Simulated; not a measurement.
ZnO:
```xyz
2
Lattice="0.0000 2.1338 2.1338 2.1338 0.0000 2.1338 2.1338 2.1338 0.0000" Properties=species:S:1:pos:R:3 pbc="T T T"
O      0.0000     0.0000     0.0000
Zn     2.1338     2.1338     2.1338
```

Relaxed with r²SCAN. Special points in fractions of this cell's reciprocal vectors: Γ (0.000, 0.000, 0.000); X (0.500, 0.000, 0.500); U (0.625, 0.250, 0.625); K (0.375, 0.375, 0.750); L (0.500, 0.500, 0.500); W (0.500, 0.250, 0.750).

List the band energies nearest the valence-band maximum at these points for DFT-r²SCAN with PAW potentials.

In eV from the valence-band maximum; about four levels below and three above (degenerate sets whole), none deeper than 8.9 eV; … stands for higher levels left out; points with the same levels are listed once.

```csv
k,below,above
Γ,-4.75 -4.75 -1.44 -1.44 -1.44,…
X,-4.43 -4.43 -4.12 -2.89 -2.89,…
U,-4.49 -3.76 -3.14 -1.49,…
L,-4.54 -4.54 -3.67 0.00 0.00,…
W,-4.23 -3.50 -3.50 -2.10,…
```

Space group Fm-3m (rock salt). This is a known high-pressure phase of the composition, computed here at zero pressure and temperature. The cell was relaxed with r²SCAN under the symmetry of its start; whether a distortion lowers the energy is not shown. The volume moved by 16 % from the start of the relaxation.

Potentials: the later of the program's two PAW sets.
